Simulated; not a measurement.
BaTe:
```xyz
4
Lattice="4.9062 0.0000 0.0000 0.0000 4.9062 0.0000 0.0000 0.0000 33.0000" Properties=species:S:1:pos:R:3 pbc="T T F"
Ba     0.0000     2.4531    14.8245
Te     2.4531     0.0000    14.7156
Te     0.0000     2.4531    18.2844
Ba     2.4531     0.0000    18.1755
```
The layer is periodic in x and y and isolated along z.

Relaxed with r²SCAN+D4. Plane-wave PAW r²SCAN+D4 gives a gap of 2.14 eV.

What gap does HSE06 give on the same cell (PAW)?

2.49 eV, 0.34 eV more. The hybrid was solved on a coarser mesh and at special points; its gap is the smallest among all of these.

```json
[
 {"k": "Γ", "v1 r²SCAN+D4": "0.00", "c1 r²SCAN+D4": "2.14", "v1 HSE06": "0.00", "c1 HSE06": "2.49"},
 {"k": "M", "v1 r²SCAN+D4": "-0.47", "c1 r²SCAN+D4": "2.59", "v1 HSE06": "___", "c1 HSE06": "___"},
 {"k": "X", "v1 r²SCAN+D4": "-0.73", "c1 r²SCAN+D4": "4.07", "v1 HSE06": "___", "c1 HSE06": "___"}
]
```

Top valence (v1) and lowest conduction level (c1) in eV from each method's valence maximum (which need not be a listed point): supply the withheld HSE06 values.


- X, v1 HSE06: -0.77
- X, c1 HSE06: 4.31
- M, v1 HSE06: -0.50
- M, c1 HSE06: 2.95

Cost on shared cores: the r²SCAN+D4 run (SCF on a 8×8×1 mesh, then bands and DOS) roughly 5 core-minutes, the HSE06 run (SCF on 6×6×1, then a few points) around 40 core-minutes (rough); the tasks are unlike.

Space group P4/nmm (square). The layer was typed in or built on a layer type; whether it exists free-standing was not checked. Symmetry was held in the r²SCAN+D4 relaxation; whether a distortion lowers the energy is not shown. Spin–orbit coupling is left out wherever it is not named.

Potentials: the later of the program's two PAW sets.
